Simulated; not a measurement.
A geometry of V away from equilibrium: step 11 of the relaxation of a generated cell, V built in the AFLOW prototype A_hP4_194_f (as in C). Computed with PBE (plane waves to 420 eV, PAW, scalar-relativistic). Γ-centred k-mesh 11×11×6 on the run's cell (coarser than for final values), Fermi–Dirac smearing 0.05 eV.

```
V
1.0
    4.03852     0.00000     0.00000
   -2.01926     3.49746     0.00000
    0.00000     0.00000     4.80577
V
4
Direct
  0.33333   0.66667   0.00000
  0.66667   0.33333   0.50000
  0.66667   0.33333   0.00000
  0.33333   0.66667   0.50000
```
Spin-polarised start, with parallel moments on V.

Question: Which atoms carry the largest force, and which way does it point?

Answer: No atom: all forces are below 0.005 eV/Å; only the cell is out of equilibrium.

Question: What is the pressure?

Answer: +4.1 GPa, compression positive.

Question: How far above the relaxed end point is this geometry?

Answer: 0.03 eV/atom; the path ends in P6/mmm (No. 191).

No spin polarisation in the result: the starting moments vanished.

The run could not lower the symmetry of its start; a shaken copy of this end point relaxes with PBE to Im-3m (No. 229), 1.51 eV/atom lower.

The end of the path is a generated cell of V: the first start was made by placing the elements on the sites of a structure type, and the end was not matched to a known phase here, so it may be hypothetical. Known forms of V include space group No. 229.
